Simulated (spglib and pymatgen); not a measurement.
# Sr3SbN in Pm-3m

Space group Pm-3m (No. 221); a = b = c = 5.195 Å, α = β = γ = 90.00°

```
atom  site  symmetry       x       y       z
----  ----  --------  ------  ------  ------
Sr      3c    4/mm.m  0.0000  0.5000  0.5000
Sb      1a      m-3m  0.0000  0.0000  0.0000
N       1b      m-3m  0.5000  0.5000  0.5000
```

### Question
What layers does a cut along (001) meet, and what is the surface unit cell?

### Answer
Surface mesh 5.195 Å × 5.195 Å, angle 90.0°, area 26.99 Å². The stacking repeats (up to a lateral shift) every 5.195 Å. Layers (atoms within 0.1 Å grouped), per mesh:

| layer | height (Å) | atoms | gap to next (Å) |
|---|---|---|---|
| 1 | 0.00 | Sb Sr | 2.60 |
| 2 | 2.60 | N Sr2 | 2.60 |

Coordinates from mp-7752 of the Materials Project (computed, not measured). Worked out with spglib and pymatgen to 0.01 Å.
